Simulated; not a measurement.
A generated cell, not matched to a known phase here, of MgBeS₂: R-3m, hexagonal axes (No. 166), hR4; a = b = 3.472 Å, c = 17.287 Å, α = β = 90.00°, γ = 120.00°; S 6c (0.000, 0.000, 0.240); Mg 3a (0.000, 0.000, 0.000); Be 3b (0.000, 0.000, 0.500). These are PBE (plane waves to 420 eV, PAW, scalar-relativistic) values and carry that method's errors. Element references, the lowest calculated here: Be (P6₃/mmc), S (Fddd), Mg (P6₃/mmc).

Problem. Predict the formation energy of this R-3m form of MgBeS2 from the elements from PBE.

Solution. -0.92 eV/atom.

A lower structure of this composition may exist.

Static energies, no anion corrections, no zero-point energy. Values are rounded to 0.01 eV/atom. Not shown to be the ambient phase of their composition (a lower form may be missing, and a cell relaxed within its start's symmetry can be a saddle point): MgBeS2 (R-3m). The compounds carry no spin polarisation.
